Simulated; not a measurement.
An input (plane waves, PAW) for PaS in the rocksalt structure that has something wrong with it:

```yaml
crystal:
  lattice:
    - [0.0, 2.753114398, 2.753114398]
    - [2.753114398, 0.0, 2.753114398]
    - [2.753114398, 2.753114398, 0.0]
  atoms:
    - { symbol: Pa, position: [0.5, 0.5, 0.5], spin: 2.0 }
    - { symbol: S, position: [0.0, 0.0, 0.0] }
basis:
  ecutwfc: 420
  ecutrho_ratio: 4
kpoints:
  mp_grid: { grid: [10, 10, 10] }
hamiltonian:
  xc: pbe
scf:
  occupations: { method: gaussian, width: 0.05 }
  max_iter: 50
output:
  forces: true
  stress: true
magnetization:
  spin_polarized: true
total_charge: -6
```

Launched as:
```sh
dft run input.yaml --threads 2 --pin off --max-ram 3072MiB --backend cpu --events-out ev --progress --plain --runs-dir out
```

What is wrong with it?

A charge that the system can't hold. Against the sound input: total_charge: -6 (the cap on iterations is only a precaution).

What the program printed:

SCF trace (energy estimate counted from the last row):
```tsv
iteration	ΔE (eV)	density residual (eV)
1	-18.617	5.39e1
2	-8.082	2.80e1
3	4.229	6.50e-1
4	2.025	7.20e-2
5	1.025	2.84e-1
6	0.073	1.65e-2
7	0.014	4.85e-3
8	1.9e-04	5.20e-5
9	5.4e-05	2.90e-5
10	1.2e-05	4.94e-6
11	1.0e-06	2.66e-7
…	…	…
18	1.0e-06	2.29e-7
19	1.0e-06	8.76e-8
20	0.000	4.17e-8
21	0.000	5.49e-8
```

```
SCF 1 converged in 21 iterations: F = -14447.003381 eV  dr2 = 5.49e-8
SCF converged after 21 iterations
Magnetization:  0.0000 μB (12.5000 up, 12.5000 down)
Absolute magnetization: 0.0000 μB (∫|ρ↑−ρ↓|, with the PAW one-centre terms)
Per-site moments (μB) at R_I (Å): [(-0.00001, 1.13566), (0.00000, 1.13566)]
Free energy (F): -14447.003381 eV
E sigma→0 (E₀):  -14447.001032 eV
Entropy (-TS):   -0.004697 eV (-2.349 meV/atom)
Fermi energy:    18.865107 eV
--- Forces (eV/Å), atoms counted from 1 ---
  atom   1  Pa     0.00000000     0.00000000     0.00000000
  atom   2  S      0.00000000     0.00000000     0.00000000
--- Stress (GPa, compression-positive) ---
     -107.875857       0.000000       0.000000
        0.000000    -107.875857       0.000000
        0.000000       0.000000    -107.875857
  P = ⅓ Tr σ = -107.8759 GPa (-1078.759 kbar)
```

The run converged all the same; its pressure of -108 GPa shows the fault against the sound run's. The net charge is balanced by a uniform background. It ran for 15 s on 2 threads of Arm Neoverse V1, with other jobs on the host, peak memory 0.41 GiB. The run before the change (PBE, 420 eV, 10×10×10 mesh) gave:

| run | P (GPa) | gap on the mesh (eV) | cell moment (μB) | largest force component (eV/Å) |
| --- | --- | --- | --- | --- |
| sound | 0.0 | metal | 0.00 | 0.000 |
| spoiled | -107.9 | metal | 0.00 | 0.000 |

The two runs also differ in their start: the sound one had the moments 0.05, 0.00 μB typed, and went on from the state of an earlier run.

The cell was built from a prototype; rock salt is the usual structure of such lanthanide and actinide compounds.
